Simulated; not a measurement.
CdSiP$_{2}$:
```
CdSiP2
1.0
   -2.84718     2.84718     5.24074
    2.84718    -2.84718     5.24074
    2.84718     2.84718    -5.24074
Cd Si P
2 2 4
Direct
  0.75000   0.25000   0.50000
  0.00000   0.00000   0.00000
  0.25000   0.75000   0.50000
  0.50000   0.50000   0.00000
  0.17117   0.12500   0.54617
  0.57883   0.62500   0.45383
  0.37500   0.82883   0.95383
  0.87500   0.42117   0.04617
```

Relaxed with r²SCAN. Special points in fractions of this cell's reciprocal vectors: Γ (0.000, 0.000, 0.000); X (0.000, 0.000, 0.500); P (0.250, 0.250, 0.250); N (0.000, 0.500, 0.000); M (0.500, 0.500, -0.500); S (0.324, 0.676, -0.324); S0 (-0.324, 0.324, 0.324); R (-0.148, 0.148, 0.500); G (0.500, 0.500, -0.148).

### Question
List the band energies nearest the valence-band maximum at these points for r²SCAN (plane waves, PAW).

### Answer
In eV from the valence-band maximum; about four levels below and three above (degenerate sets whole), none deeper than 8.9 eV; points with the same levels are listed once.

```csv
k,below,above
Γ,-1.99 -1.99 -0.27 -0.27 0.00,1.60 2.26 2.45
X,-0.92 -0.92 -0.46 -0.46,2.24 2.24 3.31 3.31
P,-0.94 -0.94 -0.77 -0.77,2.83 2.83 2.97 2.97
N,-1.80 -1.62 -0.89 -0.52,2.76 3.13 3.25
M,-1.87 -1.87 -0.77 -0.77,2.24 2.24 2.29 2.29
S,-1.96 -1.75 -0.85 -0.20,2.02 3.00 3.28
R,-1.03 -1.03 -0.67 -0.67,2.48 2.48 3.63 3.63
```

Space group I-42d (chalcopyrite). The r²SCAN relaxation kept the symmetry of its start. Spin–orbit coupling is left out wherever it is not named.

Potentials: the later of the program's two PAW sets.
